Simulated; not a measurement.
Problem. Each is relaxed and computed with plane-wave PAW PBE. Which is the only metal?
A. Zn3P4W, Pmn2_1 (Pearson symbol oP16)
B. SiC, Pnma (Si on 4c, C on 4c)
C. WC, P6/mmm (W on 3f, C on 1a, C on 2d)
D. WSe2, P6_3/mmc (W on 2c, Se on 4f)

Solution. C, WC, P6/mmm (W on 3f, C on 1a, C on 2d). WC: metal; Zn3P4W: gap 0.32 eV (indirect); WSe2: gap 1.47 eV (indirect); SiC: gap 2.54 eV (indirect). Constructed cells (a structure type filled with these elements, in neither database checked): WC, P6/mmm (W on 3f, C on 1a, C on 2d). Typed or built starts, not in the databases checked: Zn3P4W, Pmn2_1 (Pearson symbol oP16); SiC, Pnma (Si on 4c, C on 4c). Not the usual ambient phase: WC, P6/mmm (W on 3f, C on 1a, C on 2d); SiC, Pnma (Si on 4c, C on 4c). Relaxed far from the usual cell of the phase: WSe2, P6_3/mmc (W on 2c, Se on 4f). Weakly bound layers, chains or molecules computed without a dispersion correction, so cells and soft constants are ill determined: WSe2, P6_3/mmc (W on 2c, Se on 4f). All cells were relaxed under the symmetry of their starts (and spin orders); stability against distortions was not tested throughout. Rows with no word on spin ran without spin polarisation. Spin–orbit coupling is left out wherever it is not named.

Potentials: the later of the program's two PAW sets.
